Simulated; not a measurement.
B in space group Pm-3m (No. 221; B on 6f) at seven volumes, plane-wave PAW PBEsol, atoms relaxed at each in a fixed cubic cell. One row is withheld.

| V (Å³/atom) | P (GPa) |
|---|---|
| 10.796 | 14.16 |
| 11.152 | 8.80 |
| 11.508 | 4.11 |
| 11.864 | 0.00 |
| 12.220 | ? |
| 12.576 | -6.76 |
| 12.932 | -9.53 |

Q: Fit the shown pressures and predict the withheld one.

A: Third-order Birch–Murnaghan: P = (3/2)B₀(x^(7/2) − x^(5/2))[1 + (3/4)(B′ − 4)(x − 1)] with x = (V₀/V)^(2/3). Least squares on the six rows gives V₀ = 11.864 Å³/atom, B₀ = 128.1 GPa, B′ = 3.39. At V = 12.220, x = 0.9805 and P = -3.60 GPa. The run itself gave -3.60 GPa.

The start of the workflow was typed in or built on a structure type; neither database checked (COD, Materials Project) lists it. It is not the phase usual at ambient conditions (space group No. 166). The PBEsol relaxation kept the symmetry of its start; its stability against distortions is not shown here.

Potentials: the later of the program's two PAW sets.
